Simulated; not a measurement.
# ScAl₂: lifting an adatom of Al

ScAl₂, Fd-3m, a = 7.587 Å. The structure is a Materials Project entry; whether it is the stable form wasn't checked. The program: PBE, PAW, 420 eV, Γ-centred 6×6×1 mesh on 16 atoms, Gaussian smearing 0.10 eV; no spin polarisation. One Al atom per 1×1 cell of the (111) face (slab of 9 planes, Al on top, held rigid) is raised along the normal at one place in the plane; the height is over the top plane, neighbouring adatoms stand 5.36 Å apart, and y is the energy over the lowest row.

```tsv
height (Å)	y (eV)	force (eV/Å)
1.10	0.278	1.45
1.35	0.063	0.37
1.65	0.000	0.00
1.95	0.083	-0.53
2.35	?	?
2.85	1.027	-1.27
3.65	1.874	-0.77
4.65	2.322	-0.21
```

**Question.** Fit a Morse curve y = D[1 − e^(−α(z − z0))]² to the other rows, give the force constant, and predict the missing row.

**Answer.** Least squares gives D = 3.140 eV, α = 0.6520 1/Å, z0 = 1.522 Å; the force constant is 2Dα² = 2.67 eV/Å². Between 1.35 and 1.95 Å the computed force falls by 1.5 eV/Å per Å and the curve's by 2.2, so the tail has pulled the fit off the well. At z = 2.35: e^(−α(z − z0)) = 0.5828, y = 0.546 eV and the force −2Dα e(1 − e) = -1.00 eV/Å (computed -1.08). The run gave 0.416 eV, so the fit is 0.130 eV too high, 5.6 % of the span of the series, against an rms of 0.063 eV on the fitted rows. The wall under the minimum and the tail ask for different α. D is the plateau of the fit; the highest row has reached 74 % of it, and without spin the far atom lies too high, so D overstates the binding.

Cost: 8 runs of about 27 core-minutes in all, on Intel Xeon Processor @ 2.50GHz (Skylake/Cascade Lake) (shared hosts).